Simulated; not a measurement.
Input file for the unnamed code:

Unnamed-code input:
```yaml
crystal:
  lattice:
    - [-2.7161484297, 4.5457589956, 4.5857259979]
    - [2.7161484297, -4.5457589956, 4.5857259979]
    - [2.7161484297, 4.5457589956, -4.5857259979]
  atoms:
    - { symbol: Y, position: [0.0, 0.0, 0.0] }
    - { symbol: In, position: [0.337820719, 0.0, 0.337820719] }
    - { symbol: In, position: [0.662179281, 0.0, 0.662179281] }
    - { symbol: In, position: [0.3420959627, 0.3420959627, 0.0] }
    - { symbol: In, position: [0.6579040373, 0.6579040373, 0.0] }
    - { symbol: In, position: [0.8183261949, 0.3183261949, 0.5] }
    - { symbol: In, position: [0.1816738051, 0.6816738051, 0.5] }
    - { symbol: Cu, position: [0.0, 0.5, 0.0] }
    - { symbol: Cu, position: [0.5, 0.0, 0.0] }
    - { symbol: Cu, position: [0.0, 0.0, 0.5] }
    - { symbol: Cu, position: [0.5, 0.5, 0.5] }
    - { symbol: Cu, position: [0.7625592248, 0.5, 0.2625592248] }
    - { symbol: Cu, position: [0.2374407752, 0.5, 0.7374407752] }
kpoints:
  mp_grid: { grid: [9, 9, 9] }
hamiltonian:
  xc: r2scan
  pseudopotentials: { kind: paw }
scf:
  occupations: { method: gaussian, width: 0.1 }
relax:
  f_tol: 0.01
  max_steps: 60
  cell: { stress_tol: 0.015 }
output: { eigenvalues: true }
```

Output (shortened):

```
Relaxation: its limit of steps is 60 (relax.max_steps)
Pseudopotentials: kind: paw
Pseudopotential: Y, paw, valence charge 11
Pseudopotential: In, paw, valence charge 13
Pseudopotential: Cu, paw, valence charge 19
Functional definition: r2SCAN
Crystal: 13 atoms, lattice volume = 226.479 Å³
Basis set: ecut = 500 eV, 5733 PW (Γ), exchange–correlation on 216×216×216 points (64 copies of the dense FFT grid, shifted against one another)
Bands: 122, of which v1, the nominal top of the filled ones, is band 102 counted from 1 (101 counted from 0)
Symmetry: 8 space group operations
Space group: Immm (ITA 71), of the structure as read, at distance tolerance 6.1e-5 Å
k-points: 125 of 729
PAW frozen core: Y, regenerated for the run's functional
PAW frozen core: In, regenerated for the run's functional
PAW frozen core: Cu, regenerated for the run's functional
Initial wavefunctions: pseudopotential atomic-orbital guess
Eigensolver: davidson
Functional: x = r2scan, c = r2scan; τ floored in thin density (d = 2e-4 eV/Å³)
all-band conjugate gradients solve this SCF's bands
SCF 1 converged in 11 iterations: F = -77320.622016 eV  dr2 = 1.01e-8
relax step   1: F+E_penalty+E_count = -77320.62201641 eV  Δ(F+E_penalty+E_count) = +0.000e0 eV  max|allowed force component| = 3.489e-2 eV/Å  Δτ_max = 0.0000 Å  P = -0.022 GPa  Ω = 226.479 Å³  (11 SCF iters, dr2 threshold 1.00e-7 eV, accepted)
density extrapolation: transplant  |δρ|_rms = 4.465e-2 e/Å³  SAD shift = 2.244e-2 e/Å³
Crystal: 13 atoms, lattice volume = 226.423 Å³
Basis set: ecut = 500 eV, 5749 PW (Γ), exchange–correlation on 216×216×216 points (64 copies of the dense FFT grid, shifted against one another)
Initial density: handed on by an earlier stage of this run
Initial wavefunctions: those handed on with the density
SCF 2 converged in 6 iterations: F = -77320.623551 eV  dr2 = 1.80e-7
relax step   2: F+E_penalty+E_count = -77320.62355127 eV  Δ(F+E_penalty+E_count) = -1.535e-3 eV  max|allowed force component| = 5.171e-2 eV/Å  Δτ_max = 0.0109 Å  P = -0.028 GPa  Ω = 226.423 Å³  energy of the carried Pulay correction = +1.679e-5 eV  (6 SCF …
density extrapolation: transplant  |δρ|_rms = 4.467e-2 e/Å³  SAD shift = 1.035e-2 e/Å³
Crystal: 13 atoms, lattice volume = 226.228 Å³
SCF 3 converged in 7 iterations: F = -77320.623826 eV  dr2 = 7.60e-8
relax step   3: F+E_penalty+E_count = -77320.62382608 eV  Δ(F+E_penalty+E_count) = -2.748e-4 eV  max|allowed force component| = 2.038e-2 eV/Å  Δτ_max = 0.0077 Å  P = +0.046 GPa  Ω = 226.228 Å³  energy of the carried Pulay correction = +7.471e-5 eV  (7 SCF …
density extrapolation: transplant  |δρ|_rms = 4.471e-2 e/Å³  SAD shift = 3.839e-3 e/Å³
Crystal: 13 atoms, lattice volume = 226.390 Å³
SCF 4 converged in 7 iterations: F = -77320.623878 eV  dr2 = 1.22e-8
relax step   4: F+E_penalty+E_count = -77320.62387760 eV  Δ(F+E_penalty+E_count) = -5.152e-5 eV  max|allowed force component| = 1.750e-3 eV/Å  Δτ_max = 0.0018 Å  P = -0.020 GPa  Ω = 226.390 Å³  energy of the carried Pulay correction = +2.643e-5 eV  (7 SCF …
density extrapolation: transplant  |δρ|_rms = 4.467e-2 e/Å³  SAD shift = 1.084e-3 e/Å³
Crystal: 13 atoms, lattice volume = 226.334 Å³
SCF 5 converged in 8 iterations: F = -77320.623898 eV  dr2 = 1.56e-9
relax step   5: F+E_penalty+E_count = -77320.62389833 eV  Δ(F+E_penalty+E_count) = -2.073e-5 eV  max|allowed force component| = 6.096e-4 eV/Å  Δτ_max = 0.0002 Å  P = +0.005 GPa  Ω = 226.334 Å³  energy of the carried Pulay correction = +4.327e-5 eV  (8 SCF …
Crystal: 13 atoms, lattice volume = 226.334 Å³
Initial wavefunctions: pseudopotential atomic-orbital guess (no wavefunctions were taken with the density)
SCF 6 converged in 8 iterations: F = -77320.623863 eV  dr2 = 3.24e-12
relax step   6: F+E_penalty+E_count = -77320.62386251 eV  Δ(F+E_penalty+E_count) = +3.582e-5 eV  max|allowed force component| = 5.961e-4 eV/Å  Δτ_max = 0.0000 Å  P = +0.005 GPa  Ω = 226.334 Å³  stress off target by 8.80e-3 GPa  SCF on the basis re-selected at …
SCF converged after 8 iterations
Stability not checked: this state was not tested for a lower state beside it, because too few of the mixer's solves of this state at the end of the SCF gave a …
Free energy (F): -77320.623863 eV
Harris-Foulkes:  -77320.623863 eV  (|F-HF|=1.46e-11)
Internal energy: -77320.608743 eV  (E = F + TS)
E sigma→0 (E₀):  -77320.616303 eV
Entropy (-TS):   -0.015120 eV (-1.163 meV/atom)
Fermi energy:    14.161880 eV
--- Per-component energies (eV) ---
  E_band       = -2604.433353
  E_kinetic    = 3567.835951
  E_local      = -36661.097247  (includes V_loc(G=0)·N_el)
  E_nonlocal   = 4637.496779
  E_hartree    = 16126.064061
  E_xc         = -1879.538155
  E_vxc        = -1616.204160  (∫ρ·V_xc dr)
  E_paw        = -38028.349008  (= ΣΔE_a)
  E_vpaw       = -4895.926979  (= ΣTr[D̂ρ^β])
  E_aug_tail   = 0.000966  (compensation charges beyond the density's cutoff)
  E_vtau       = 111.333246  (kinetic-family band-sum trace: ∫τ·v_τ [+ j·A + Jᵃ·Aᵃ] dr)
  E_ewald      = -25086.854764
  E_core_change = 3.832674  (= ΣΔE_core)
  E_smearing   = -0.015120  (= −TS)
  E_closure    =  0.000000  (closes the sum)
  Σ components = -77320.623863   (vs F -77320.623863, Δ=0.00e0)
--- Forces (eV/Å), atoms counted from 1 ---
  atom   1  Y      0.00000000     0.00000000     0.00000000
  atom   2  In     0.00000000     0.00048956     0.00000000
  atom   3  In     0.00000000    -0.00048956     0.00000000
  atom   4  In     0.00000000     0.00000000     0.00059608
  atom   5  In     0.00000000     0.00000000    -0.00059608
  atom   6  In     0.00000000     0.00000000    -0.00033416
  atom   7  In     0.00000000     0.00000000     0.00033416
  atom   8  Cu     0.00000000     0.00000000     0.00000000
  atom   9  Cu     0.00000000     0.00000000     0.00000000
  atom  10  Cu     0.00000000     0.00000000     0.00000000
  atom  11  Cu     0.00000000     0.00000000     0.00000000
  atom  12  Cu     0.00000000     0.00041155     0.00000000
  atom  13  Cu     0.00000000    -0.00041155     0.00000000
  max |Σ_I F_I| component: 6.88e-18 eV/Å
--- Stress (GPa, compression-positive) ---
        0.003481       0.000000       0.000000
        0.000000       0.008803       0.000000
        0.000000       0.000000       0.002076
  P = ⅓ Tr σ = 0.0048 GPa (0.048 kbar)
  The stress holds the Pulay correction. Without it, at fixed plane waves, as pw.x and ABINIT print it: P = -0.0429 GPa
  The stress includes an estimate of the error left by incomplete SCF convergence (largest component 0.0000 GPa).
--- Band table (eV; the first three rows and the last of 125) ---
  k-point 0: bands = ["-102.6468", "-102.6468", "-102.6448", "-102.6448", "-102.6115", "-102.6114", "-58.5270", "-58.5270", "-58.5222", "-58.5222", "-58.4801", "-58.4801", "-58.4702", "-58.4625", "-58.4506", "-58.4471", "-58.4453", "-58.4426", "-58.4285", …
  k-point 1: bands = ["-102.6468", "-102.6467", "-102.6448", "-102.6448", "-102.6115", "-102.6114", "-58.5269", "-58.5268", "-58.5224", "-58.5223", "-58.4801", "-58.4801", "-58.4695", "-58.4618", "-58.4507", "-58.4478", "-58.4449", "-58.4425", "-58.4292", …
  k-point 2: bands = ["-102.6466", "-102.6465", "-102.6450", "-102.6450", "-102.6115", "-102.6114", "-58.5264", "-58.5263", "-58.5227", "-58.5227", "-58.4801", "-58.4801", "-58.4675", "-58.4601", "-58.4511", "-58.4499", "-58.4438", "-58.4420", "-58.4311", …
  k-point 124: bands = ["-102.6468", "-102.6467", "-102.6448", "-102.6448", "-102.6115", "-102.6114", "-58.5269", "-58.5268", "-58.5224", "-58.5223", "-58.4801", "-58.4801", "-58.4695", "-58.4619", "-58.4508", "-58.4478", "-58.4449", "-58.4425", "-58.4292", …
  band table: 122 of 122 bands, residual norms ≤ 1.0e-3 eV
--- Relaxed structure (5 steps of the walk, 5 accepted, 1 SCFs on fresh bases) ---
  F+E_penalty+E_count = -77320.62386251 eV   max|allowed force component| = 5.961e-4 eV/Å   (the final SCF, on the basis selected at the relaxed cell)
to start a new deck from the relaxed geometry:
  cell:  # Å, volume = 226.3337 Å³
    - [-2.7053692367513893, 4.554624640568005, 4.592087785303922]
    - [2.7053692367513893, -4.554624640568005, 4.592087785303922]
    - [2.7053692367513893, 4.554624640568005, -4.592087785303922]
  atoms:
    - { symbol: Y, position: [0.0, 0.0, 0.0] }
    - { symbol: In, position: [0.33724755594572875, 0.0, 0.33724755594572875] }
    - { symbol: In, position: [0.6627524440542711, 0.0, 0.6627524440542711] }
    - { symbol: In, position: [0.34232762959301805, 0.34232762959301805, 0.0] }
    - { symbol: In, position: [0.6576723704069819, 0.6576723704069819, 0.0] }
    - { symbol: In, position: [0.8176435236592525, 0.31764352365925264, 0.5] }
    - { symbol: In, position: [0.18235647634074736, 0.6823564763407473, 0.4999999999999999] }
    - { symbol: Cu, position: [0.0, 0.5, -2.7755575615628914e-17] }
    - { symbol: Cu, position: [0.5, 2.7755575615628914e-17, 2.7755575615628914e-17] }
    - { symbol: Cu, position: [0.0, -2.7755575615628914e-17, 0.5] }
    - { symbol: Cu, position: [0.5, 0.5, 0.5] }
    - { symbol: Cu, position: [0.7630057145443188, 0.49999999999999983, 0.26300571454431876] }
    - { symbol: Cu, position: [0.23699428545568116, 0.49999999999999994, 0.7369942854556811] }
```

Cost: roughly 30 core-minutes on shared cores.

The workflow started from a Materials Project entry (that database holds measured and hypothetical structures alike); the Crystallography Open Database copy checked does not list it. Its standing as an ambient phase is unchecked. Symmetry was held in the r²SCAN relaxation; its stability against distortions is not shown here. No spin polarisation was allowed. Scalar-relativistic: spin–orbit coupling is off unless named, which matters more the heavier the elements.

Potentials: the later of the program's two PAW sets.

The unnamed code is a plane-wave DFT program.
